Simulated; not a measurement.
SiO$_{2}$:
```cif
data_O6Si3
_chemical_formula_sum 'Si3 O6'
_space_group_name_H-M_alt 'P3221'
_space_group_IT_number 154
_space_group_name_Hall 'P 32 2"'
_cell_length_a 4.94828
_cell_length_b 4.94828
_cell_length_c 5.44127
_cell_angle_alpha 90.000
_cell_angle_beta 90.000
_cell_angle_gamma 120.000
loop_
_atom_site_label
_atom_site_type_symbol
_atom_site_symmetry_multiplicity
_atom_site_Wyckoff_symbol
_atom_site_fract_x
_atom_site_fract_y
_atom_site_fract_z
_atom_site_occupancy
Si1 Si 3 a 0.52973 0.52973 0.00000 1
O1 O 6 c 0.26712 0.41249 0.21464 1
```

Relaxed with PBEsol.

Question: Which orbitals make up the states near the band edges in DFT-PBEsol with PAW potentials?

Answer: Top 1 eV of the valence band: O 2p 97 %. Bottom 1 eV of the conduction band: Si 3s 44 %, O 2s 23 %, Si 3p 13 %, O 2p 6 %, outside the projected shells 14 %. Projections are on Löwdin-orthogonalised atomic valence shells; empty p or d shells of many metals are not among them.

Question: Tabulate the density of states.

Answer: States/eV per cell of 9 atoms, in 0.25 eV bins, energy from the valence-band maximum.

| E (eV) | total | O 2p | Si 3p | O 2s |
|---|---|---|---|---|
| -7.85 | 0.37 | 0.24 | 0.02 | 0.02 |
| -7.60 | 0.78 | 0.51 | 0.06 | 0.04 |
| -7.35 | 2.78 | 1.85 | 0.23 | 0.15 |
| -7.10 | 2.87 | 1.93 | 0.26 | 0.15 |
| -6.85 | 0.82 | 0.56 | 0.09 | 0.04 |
| -6.60 | 0.55 | 0.38 | 0.07 | 0.02 |
| -6.35 | 2.90 | 2.06 | 0.41 | 0.11 |
| -6.10 | 2.33 | 1.68 | 0.35 | 0.08 |
| -5.85 | 1.62 | 1.19 | 0.27 | 0.04 |
| -5.60 | 1.05 | 0.78 | 0.21 | 0.01 |
| -5.35 | 9.70 | 7.41 | 2.11 | 0.03 |
| -5.10 | 6.06 | 4.68 | 1.24 | 0.04 |
| -4.85 | 5.55 | 4.37 | 1.06 | 0.04 |
| -4.60 | 2.62 | 2.11 | 0.47 | 0.01 |
| -4.35 | 0.01 | 0.01 | 0.00 | 0.00 |
| -4.10 | 0.00 | 0.00 | 0.00 | 0.00 |
| -3.85 | 0.00 | 0.00 | 0.00 | 0.00 |
| -3.60 | 0.00 | 0.00 | 0.00 | 0.00 |
| -3.35 | 0.08 | 0.06 | 0.01 | 0.00 |
| -3.10 | 8.95 | 7.15 | 1.14 | 0.49 |
| -2.85 | 6.37 | 5.33 | 0.57 | 0.32 |
| -2.60 | 7.21 | 6.43 | 0.37 | 0.22 |
| -2.35 | 5.47 | 5.00 | 0.24 | 0.11 |
| -2.10 | 7.85 | 7.20 | 0.29 | 0.17 |
| -1.85 | 5.83 | 5.36 | 0.22 | 0.12 |
| -1.60 | 8.57 | 7.92 | 0.33 | 0.14 |
| -1.35 | 7.64 | 7.15 | 0.27 | 0.08 |
| -1.10 | 9.11 | 8.63 | 0.22 | 0.10 |
| -0.85 | 8.21 | 7.83 | 0.16 | 0.09 |
| -0.60 | 6.00 | 5.75 | 0.10 | 0.06 |
| -0.35 | 7.54 | 7.33 | 0.07 | 0.04 |
| -0.10 | 7.18 | 7.05 | 0.04 | 0.03 |
| 0.15 | 0.00 | 0.00 | 0.00 | 0.00 |
| 0.40 | 0.00 | 0.00 | 0.00 | 0.00 |
| 0.65 | 0.00 | 0.00 | 0.00 | 0.00 |
| 0.90 | 0.00 | 0.00 | 0.00 | 0.00 |
| 1.15 | 0.00 | 0.00 | 0.00 | 0.00 |
| 1.40 | 0.00 | 0.00 | 0.00 | 0.00 |
| 1.65 | 0.00 | 0.00 | 0.00 | 0.00 |
| 1.90 | 0.00 | 0.00 | 0.00 | 0.00 |
| 2.15 | 0.00 | 0.00 | 0.00 | 0.00 |
| 2.40 | 0.00 | 0.00 | 0.00 | 0.00 |
| 2.65 | 0.00 | 0.00 | 0.00 | 0.00 |
| 2.90 | 0.00 | 0.00 | 0.00 | 0.00 |
| 3.15 | 0.00 | 0.00 | 0.00 | 0.00 |
| 3.40 | 0.00 | 0.00 | 0.00 | 0.00 |
| 3.65 | 0.00 | 0.00 | 0.00 | 0.00 |
| 3.90 | 0.00 | 0.00 | 0.00 | 0.00 |
| 4.15 | 0.00 | 0.00 | 0.00 | 0.00 |
| 4.40 | 0.00 | 0.00 | 0.00 | 0.00 |
| 4.65 | 0.00 | 0.00 | 0.00 | 0.00 |
| 4.90 | 0.00 | 0.00 | 0.00 | 0.00 |
| 5.15 | 0.00 | 0.00 | 0.00 | 0.00 |
| 5.40 | 0.00 | 0.00 | 0.00 | 0.00 |
| 5.65 | 0.00 | 0.00 | 0.00 | 0.00 |
| 5.90 | 0.09 | 0.00 | 0.00 | 0.02 |
| 6.15 | 0.20 | 0.01 | 0.02 | 0.04 |
| 6.40 | 0.29 | 0.02 | 0.04 | 0.07 |
| 6.65 | 0.38 | 0.03 | 0.07 | 0.08 |
| 6.90 | 0.48 | 0.04 | 0.10 | 0.11 |
| 7.15 | 0.60 | 0.05 | 0.14 | 0.13 |
| 7.40 | 0.75 | 0.07 | 0.19 | 0.16 |
| 7.65 | 0.95 | 0.09 | 0.26 | 0.20 |
| 7.90 | 1.33 | 0.13 | 0.39 | 0.28 |
| 8.15 | 1.52 | 0.15 | 0.45 | 0.32 |
| 8.40 | 1.73 | 0.17 | 0.50 | 0.37 |
| 8.65 | 0.97 | 0.09 | 0.34 | 0.19 |
| 8.90 | 5.98 | 0.50 | 2.76 | 0.95 |
| 9.15 | 5.74 | 0.40 | 2.94 | 0.78 |
| 9.40 | 5.01 | 0.42 | 2.67 | 0.63 |
| 9.65 | 5.59 | 0.55 | 3.02 | 0.61 |
| 9.90 | 5.47 | 0.57 | 2.98 | 0.57 |
| 10.15 | 5.65 | 0.64 | 2.90 | 0.45 |
| 10.40 | 6.53 | 0.77 | 3.42 | 0.48 |

Space group P3_221. Symmetry was held in the PBEsol relaxation.

Potentials: the earlier of the program's two PAW sets. The files were generated under PBE; for other functionals the program regenerates the frozen cores, and for LDA and PBEsol the local potential too.
